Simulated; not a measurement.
BeS (rock salt), relaxed with PBEsol (plane waves, PAW): a = b = c = 4.590 Å, α = β = γ = 90.00°.

```
Property                         Value
-------------------------------  -----
gap (eV)                          0.94
ΔH_f (eV/atom)                   -0.61
B₀ by P(V) fit (GPa)               114
K_Hill (GPa)                       114
G_Hill (GPa)                      91.9
electron conductivity mass (mₑ)   0.38
Θ_D (K)                            816
```

The same phase is relaxed and computed with r²SCAN in the same code. What are the cell and these values now?

a = b = c = 4.6338 Å, α = β = γ = 90.00°.

* **gap (eV)**: 1.33
* **ΔH_f (eV/atom)**: -0.60
* **B₀ by P(V) fit (GPa)**: 111
* **K_Hill (GPa)**: 111
* **G_Hill (GPa)**: 84.3
* **electron conductivity mass (mₑ)**: 0.37
* **Θ_D (K)**: 786

Typed or built starts, not in the databases checked: BeS, rock salt. Unstable at this level: BeS, rock salt with PBEsol. All cells were relaxed under the symmetry of their starts (and spin orders); stability against distortions was not tested throughout.

Potentials: the earlier of the program's two PAW sets. The files were generated under PBE; for other functionals the program regenerates the frozen cores, and for LDA and PBEsol the local potential too.

The program is a plane-wave DFT code.

Formation energies count from the lowest solids of the elements computed at the same level, not from gases.
